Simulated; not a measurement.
Input:

NiO:
```xyz
4
Lattice="1.4618 0.8440 4.7258 -1.4618 0.8440 4.7258 0.0000 -1.6880 4.7258" Properties=species:S:1:pos:R:3 pbc="T T T"
Ni     0.0000     0.0000     0.0000
O      0.0000     0.0000    10.6330
Ni     0.0000     0.0000     7.0887
O      0.0000     0.0000     3.5443
```
The run is spin-polarised; directions of the spins, atom by atom: ↑ 0 ↓ 0.

This is the PBEsol-relaxed structure. Tensor components refer to the Cartesian frame of this cell.

All from plane-wave PAW PBEsol, unless another level is named. Give the direct gap at the k-point of the conduction-band minimum.

0.95 eV.

Predict the band gap.

0.73 eV (indirect).

And the hole effective mass?

0.48, 0.94, 7.5 mₑ (principal values).

Give the valence-band maximum.

off the standard path, at k = (0.141, 0.328, 0.328) in fractions of the reciprocal vectors.

And the conduction-band minimum?

off the standard path, at k = (0.258, 0.258, 0.479) in fractions of the reciprocal vectors.

Space group R-3m (nearly rock salt). The cell lies within 0.08 Å of space group Fm-3m (rock salt), so the lower symmetry may be a remainder of the relaxation or due to the spin order. The cell was relaxed with PBEsol under the symmetry of its start, as lowered by the spin order. The final state is antiferromagnetic, chosen from 3 collinear starts compared on coarse meshes (ties went to the first, and starts can fall back to one state), not a proven ground state. Textbook magnetic order: antiferromagnetic. No Hubbard U is applied.

Potentials: the earlier of the program's two PAW sets. The files were generated under PBE; for other functionals the program regenerates the frozen cores, and for LDA and PBEsol the local potential too.
